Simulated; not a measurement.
Energy landscape near a NaB structure

Theory: DFT PBEsol, scalar-relativistic, plane waves, PAW.

Plane waves to 420 eV, a k mesh through Γ of 12×12×12 on the computed 2-atom cell and Gaussian smearing (0.10 eV); no spin polarisation.

Reference cell:

```
CELL_PARAMETERS angstrom
0.00000 2.68387 2.68387
2.68387 0.00000 2.68387
2.68387 2.68387 0.00000
ATOMIC_POSITIONS crystal
Na 0.00000 0.00000 0.00000
B 0.50000 0.50000 0.50000
```

Each variant moves atoms of this cell by the vectors given, if any (Å), and then applies a symmetric strain (tensor components, Cartesian axes). The reference cell isn't relaxed at this level. Energies are per atom at zero smearing, counted from the lowest variant. Pressure is positive in compression.

1. strain (xx yy zz yz xz xy, %) -1.75 -4.75 -4.75 0.00 0.00 0.00; moves: Na1 (0.030, 0.000, 0.000); B2 (-0.030, 0.000, 0.000)
2. no strain; moves: Na1 (0.000, 0.375, 0.000)
3. strain (xx yy zz yz xz xy, %) 2.24 2.89 1.97 0.23 1.00 0.94; moves: Na1 (-0.019, 0.047, -0.086); B2 (0.019, -0.047, 0.086)
4. strain (xx yy zz yz xz xy, %) 1.15 -0.35 1.15 0.00 0.00 0.00

Q: Order the variants by energy, lowest first.

A: 4 (0.0 meV/atom), 1 (11.9 meV/atom), 3 (32.1 meV/atom), 2 (90.2 meV/atom).

Q: Order them by pressure, highest first.

A: 1 (2.80 GPa), 2 (0.58 GPa), 4 (-1.39 GPa), 3 (-2.09 GPa).

Run times: 4 timed runs behind this (PBEsol single point; inputs of 2 atoms) took 5 to 57 s of wall time each, on one thread (processor not recorded). Launch command: `dft run input.yaml --threads 1 --pin off --max-ram 1331MiB --backend cpu --events-out ev --progress --plain --runs-dir out`. The program was a development build.
